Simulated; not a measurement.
## Sc3C4N: reading a single point

```xyz
8
Lattice="0.0000 4.3607 0.0000 3.3758 0.0000 0.0000 1.6879 2.1804 -5.9783" Properties=species:S:1:pos:R:3 pbc="T T T"
Sc    1.6879    0.0000    0.0000
Sc    3.3758    4.3607   -3.7297
Sc    1.6879    2.1804   -2.2486
N     0.0000    2.1804    0.0000
C     3.3758    0.7252   -1.4937
C     3.3758    3.6355   -1.4937
C     1.6879    5.8159   -4.4846
C     1.6879    2.9056   -4.4846
```

Level: r2SCAN, no spin polarisation; 500 eV; 7×7×7 Γ-centred mesh; methfessel-paxton occupations (width 0.0318 eV); the program, fixed geometry.

(1) Is the cell too large or too small?

(2) Metal or insulator?

(3) Which atom feels the largest force, and which way?

Origin: a known structure type with other elements, at an estimated volume, so it need not be a known compound. 

Results:

(1) The pressure is -0.4 GPa (compression positive), so with the atoms held at these fractions the cell is close to zero pressure; the forces are large, so a full relaxation may end otherwise. The principal stresses -6.7, 2.6, 2.8 GPa differ, so its shape would change too.

(2) It is a metal, with about 2.1 states/eV a cell as the mean within 0.25 eV of the Fermi level, mostly Sc d (46 %) and C p (38 %).

(3) The largest is on C5 (and as large on other atoms): 1.93 eV/Å, components (0.00, -1.51, -1.21). It makes 39° with the line to a nearest neighbour, C6 at 1.45 Å, pointing towards it.

Time and hardware: the run behind this (8 atoms in its input) took 1.9 min of wall time on one thread (processor not recorded). The program was a development build.
